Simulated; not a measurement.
A run. Input:

Input:
```yaml
crystal:
  lattice:
    - [4.4724245642, 0.0, 0.0]
    - [0.0, 4.4724245642, 0.0]
    - [0.0, 0.0, 6.3467123997]
  atoms:
    - { symbol: Ge, position: [0.0, 0.0, 0.0] }
    - { symbol: Sn, position: [0.5, 0.0, 0.2337736963] }
    - { symbol: Sn, position: [0.5, 0.5, 0.5] }
    - { symbol: Sn, position: [0.0, 0.5, 0.7662263037] }
kpoints:
  mp_grid: { grid: [7, 7, 5] }
  band_path:
    path:
      - [[0.0, 0.0, 0.0], [0.0, 0.5, 0.0], [0.5, 0.5, 0.0], [0.0, 0.0, 0.0], [0.0, 0.0, 0.5], [0.0, 0.5, 0.5], [0.5, 0.5, 0.5], [0.0, 0.0, 0.5]]  # Γ-X-M-Γ-Z-R-A-Z
      - [[0.0, 0.5, 0.0], [0.0, 0.5, 0.5]]  # X-R
      - [[0.5, 0.5, 0.0], [0.5, 0.5, 0.5]]  # M-A
    npoints: 8
basis: { xc_grid: 2 }
hamiltonian:
  xc: pbesol
  pseudopotentials: { paw: { folder: ./paw }, kind: paw_fr }
magnetization: { noncollinear: true, spin_orbit: true }
scf:
  n_extra_bands: 12
  convergence: { dr2_threshold: 0.0000000001 }
  occupations: { method: gaussian, width: 0.05 }
output: { eigenvalues: true }
```

Output (shortened):

```
Pseudopotential: Ge, paw, valence charge 14
Pseudopotential: Sn, paw, valence charge 14
Functional definition: PBEsol
non-collinear run that drives no moment, with spin-orbit …
Crystal: 4 atoms, lattice volume = 126.951 Å³
Basis set: ecut = 420 eV, 2477 PW (Γ), exchange–correlation on 60×60×90 points (8 copies of the dense FFT grid, shifted against one another)
Bands: 68, of which v1, the nominal top of the filled ones, is band 56 counted from 1 (55 counted from 0)
Symmetry: 8 space group operations + 8 with time reversal
k-points: 30 of 245 (time reversal used)
Projection manifold: j_resolved (fully-relativistic pseudo-atomic orbitals)
SCF iter   1: F=—  HF=-22109.369919 eV  |F-HF|=—  |Δ(HF+E_count)|=         —  Δρ=2.33e-2  dr2=7.19e-1  dr2_m=0.00e0 (ungated)  ethr=3.10e-3  |M|=0.00e0 ∫|m|=0.00e0 μB  |m|>n=0.0e0 m-floor=0.0e0 τ_xc=0.0e0  β_m=0.30  ⟨swp⟩=8.1  Hψ=10510  notcnv=0  defer=10
preconditioner: auto → Resta (q_TF=auto, 2.380 Å⁻¹)
spin=Noncollinear: Resta preconditioning applied to the charge; magnetization (m_x, m_y, m_z) channels mix plain (no charge-response kernel on spin).
SCF iter   2: F=—  HF=-22109.298638 eV  |F-HF|=—  |Δ(HF+E_count)|=   7.13e-2  Δρ=1.74e-2  dr2=4.06e-1  dr2_m=0.00e0 (ungated)  ethr=1.28e-3  |M|=0.00e0 ∫|m|=0.00e0 μB  |m|>n=0.0e0 m-floor=0.0e0 τ_xc=0.0e0  β_m=0.65  ⟨swp⟩=1.2  Hψ=2384  notcnv=0  defer=41
SCF iter   3: F=—  HF=-22109.222769 eV  |F-HF|=—  |Δ(HF+E_count)|=   7.59e-2  Δρ=1.44e-3  dr2=3.09e-3  dr2_m=0.00e0 (ungated)  ethr=7.25e-4  |M|=0.00e0 ∫|m|=0.00e0 μB  |m|>n=0.0e0 m-floor=0.0e0 τ_xc=0.0e0  β_m=0.69  ⟨swp⟩=2.0  Hψ=2417  notcnv=0  defer=131
SCF iter   4: F=—  HF=-22109.225177 eV  |F-HF|=—  |Δ(HF+E_count)|=   2.41e-3  Δρ=6.45e-4  dr2=6.39e-4  dr2_m=0.00e0 (ungated)  ethr=5.51e-6  |M|=0.00e0 ∫|m|=0.00e0 μB  |m|>n=0.0e0 m-floor=0.0e0 τ_xc=0.0e0  β_m=0.82  ⟨swp⟩=3.3  Hψ=3777  notcnv=0  defer=174
SCF iter   5: F=—  HF=-22109.225746 eV  |F-HF|=—  |Δ(HF+E_count)|=   5.69e-4  Δρ=2.12e-4  dr2=1.39e-4  dr2_m=0.00e0 (ungated)  ethr=1.14e-6  |M|=0.00e0 ∫|m|=0.00e0 μB  |m|>n=0.0e0 m-floor=0.0e0 τ_xc=0.0e0  β_m=0.80  ⟨swp⟩=2.0  Hψ=3544  notcnv=0  defer=174
SCF iter   6: F=—  HF=-22109.225803 eV  |F-HF|=—  |Δ(HF+E_count)|=   5.77e-5  Δρ=6.61e-5  dr2=5.53e-6  dr2_m=0.00e0 (ungated)  ethr=2.48e-7  |M|=0.00e0 ∫|m|=0.00e0 μB  |m|>n=0.0e0 m-floor=0.0e0 τ_xc=0.0e0  β_m=0.80  ⟨swp⟩=2.0  Hψ=3544  notcnv=0  defer=174
SCF iter   7: F=—  HF=-22109.225807 eV  |F-HF|=—  |Δ(HF+E_count)|=   3.38e-6  Δρ=2.64e-5  dr2=8.21e-7  dr2_m=0.00e0 (ungated)  ethr=9.88e-9  |M|=0.00e0 ∫|m|=0.00e0 μB  |m|>n=0.0e0 m-floor=0.0e0 τ_xc=0.0e0  β_m=0.73  ⟨swp⟩=2.0  Hψ=3544  notcnv=0  defer=174
SCF iter   8: F=—  HF=-22109.225794 eV  |F-HF|=—  |Δ(HF+E_count)|=   1.24e-5  Δρ=8.62e-6  dr2=5.84e-8  dr2_m=0.00e0 (ungated)  ethr=1.47e-9  |M|=0.00e0 ∫|m|=0.00e0 μB  |m|>n=0.0e0 m-floor=0.0e0 τ_xc=0.0e0  β_m=0.80  ⟨swp⟩=2.0  Hψ=3658  notcnv=0  defer=174
SCF iter  11: F=-22109.225794 eV  HF=-22109.225794 eV  |F-HF|=1.09e-11  |Δ(HF+E_count)|=  4.58e-10  Δρ=1.23e-7  dr2=2.44e-11  dr2_m=0.00e0 (ungated)  ethr=1.00e-12  |M|=0.00e0 ∫|m|=0.00e0 μB  |m|>n=0.0e0 m-floor=0.0e0 τ_xc=0.0e0  ⟨swp⟩=10.1  Hψ=6796  notcnv=0
SCF 1 converged in 11 iterations: F = -22109.225794 eV  dr2 = 2.44e-11
NSCF: frozen V_eff on 75 k-points
SCF converged after 11 iterations
Magnetization: |M| = 0.0000 μB,  M = (+0.0000, +0.0000, +0.0000) μB
Absolute magnetization: 0.0000 μB (∫|m|)
  site 0: m = (+0.0000, +0.0000, +0.0000) μB, |m| = 0.0000 μB  (R = 1.11 Å)
  site 1: m = (+0.0000, +0.0000, +0.0000) μB, |m| = 0.0000 μB  (R = 1.11 Å)
  site 2: m = (+0.0000, +0.0000, +0.0000) μB, |m| = 0.0000 μB  (R = 1.16 Å)
  site 3: m = (+0.0000, +0.0000, +0.0000) μB, |m| = 0.0000 μB  (R = 1.11 Å)
Free energy (F): -22109.225794 eV
Harris-Foulkes:  -22109.225794 eV  (|F-HF|=1.09e-11)
Internal energy: -22109.224918 eV  (E = F + TS)
E sigma→0 (E₀):  -22109.225356 eV
Entropy (-TS):   -0.000876 eV (-0.219 meV/atom)
Fermi energy:    7.524345 eV
--- Per-component energies (eV) ---
  E_band       = -536.777951
  E_kinetic    = 597.935605
  E_local      = -6296.136783  (includes V_loc(G=0)·N_el)
  E_nonlocal   = 660.647204
  E_hartree    = 3035.156591
  E_xc         = -444.465701
  E_vxc        = -305.489592  (∫ρ·V_xc dr)
  E_paw        = -14868.249888  (= ΣΔE_a)
  E_vpaw       = -1264.048395  (= ΣTr[D̂ρ^β])
  E_aug_tail   = 0.000879  (compensation charges beyond the density's cutoff)
  E_ewald      = -4795.897448
  E_core_change = 1.784623  (= ΣΔE_core)
  E_smearing   = -0.000876  (= −TS)
  E_closure    = 0.000000  (closes the sum)
  Σ components = -22109.225794   (vs F -22109.225794, Δ=0.00e0)
  [band-id]    e_kinetic+e_local+e_nonlocal+2·e_hartree+e_vxc+e_vpaw+e_augmentation_tail = -536.777900   (vs E_band -536.777951, Δ=5.04e-5)
--- Band table (eV; the first three rows and the last of 30) ---
  k-point 0: bands = ["-17.3507", "-17.3507", "-17.3502", "-17.3502", "-16.7745", "-16.7745", "-16.7646", "-16.7646", "-16.7642", "-16.7642", "-14.4262", "-14.4262", "-14.4149", "-14.4149", "-14.3862", "-14.3862", "-14.3772", "-14.3772", "-14.2976", …
  k-point 1: bands = ["-17.3507", "-17.3507", "-17.3502", "-17.3502", "-16.7745", "-16.7745", "-16.7646", "-16.7646", "-16.7642", "-16.7642", "-14.4252", "-14.4252", "-14.4160", "-14.4160", "-14.3868", "-14.3868", "-14.3766", "-14.3766", "-14.2973", …
  k-point 2: bands = ["-17.3507", "-17.3507", "-17.3502", "-17.3502", "-16.7745", "-16.7745", "-16.7647", "-16.7647", "-16.7642", "-16.7642", "-14.4227", "-14.4227", "-14.4186", "-14.4186", "-14.3876", "-14.3876", "-14.3757", "-14.3757", "-14.2967", …
  k-point 29: bands = ["-17.3512", "-17.3510", "-17.3505", "-17.3497", "-16.7770", "-16.7761", "-16.7646", "-16.7645", "-16.7640", "-16.7627", "-14.4177", "-14.4157", "-14.4052", "-14.3954", "-14.3911", "-14.3887", "-14.3805", "-14.3791", "-14.2909", …
```

Cost: roughly 120 core-seconds on shared cores.

Space group P-4m2. The start of the workflow was typed in or built on a structure type; neither database checked (COD, Materials Project) lists it. Whether it is the stable phase at ambient conditions was not checked. The cell was relaxed with PBEsol under the symmetry of its start; of distortions, only those at the zone centre were tested.

Potentials: the earlier of the program's two PAW sets. The files were generated under PBE; for other functionals the program regenerates the frozen cores, and for LDA and PBEsol the local potential too.

The program is a plane-wave DFT code.
